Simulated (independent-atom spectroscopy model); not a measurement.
**Electron backscattering and penetration of ErGa₃Os**

Material: ErGa₃Os, density 11.012 g/cm³ (from a DFT-relaxed cell). Monte Carlo simulation with 6000 electron tracks, free-atom Dirac elastic cross sections and the Joy-Luo stopping power; no straggling, secondaries or channelling.

Beam tilt 30° from the normal.

```
beam (keV)  backscatter coefficient  mean exit energy / beam energy  depth holding 99 % of tracks (nm)  median deposition depth (nm)  radius holding 90 % of exits (nm)
         7                     0.44                            0.75                                170                            47                                 86
        20                     0.46                            0.76                                890                           250                                470
        30                     0.46                            0.77                               1700                           470                                920
```

Run: 1.4 s of CPU time on 1 thread of Intel(R) Xeon(R) Processor @ 2.60GHz (shared host), peak memory 0.87 GiB.
